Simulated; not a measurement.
**Is this B2P3 stable against decomposition?**

Theory: DFT PBE, scalar-relativistic, plane waves, PAW. All cells share a 420 eV cutoff and Γ-centred k meshes spaced at most about 0.3 Å⁻¹ (about 0.25 or finer for metals, 2π included). No spin polarisation.

Formation energies are uncorrected and refer to the elements' standard structures at the same level. The references include black phosphorus.

Temperature and zero-point effects are left out. In B2P3 P-62m an odd number of electrons in the primitive cell allows no gap without spin; a larger cell or a magnetic state could open one. The reference form of P is held partly by dispersion forces, which this level lacks.

The competitors are the elements and 2 reference phases of this chemical system (from databases or known types: B6P, BP), relaxed at the same level; other known phases may be missing.

The candidate was reached from: La2O3 type (P321), changed on relaxing.

```xyz
5
Lattice="5.5991 0.0000 0.0000 -2.7995 4.8489 0.0000 0.0000 0.0000 2.3879" Properties=species:S:1:pos:R:3 pbc="T T T"
B     0.0000    3.2326    0.0000
B     2.7995    1.6163    0.0000
P     0.8648    1.4979    0.0000
P     3.8694    0.0000    0.0000
P    -1.9347    3.3510    0.0000
```

The lowest competing mixture at this composition:

```
phase      space group             source  share of atoms  ΔE_f (eV/atom)
    P                -            element          0.2000         -0.0005
   BP  F-43m (No. 216)  Materials Project          0.8000          -0.429
```

The lowest database cell of P (-0.0005) lies slightly below the reference, hence the non-zero entry.

Question: What are the hull's energy here, the candidate's formation energy and its margin?

Answer: The hull lies at -0.343 eV/atom, the weighted sum of the last column. The candidate has 0.269 eV/atom, which is 0.61 eV/atom above it. The candidate matches no cell in the subsets of the Crystallography Open Database and the Materials Project at hand. The margin is far too high for a likely synthesis. It holds P–P chains (shortest 2.39 Å).
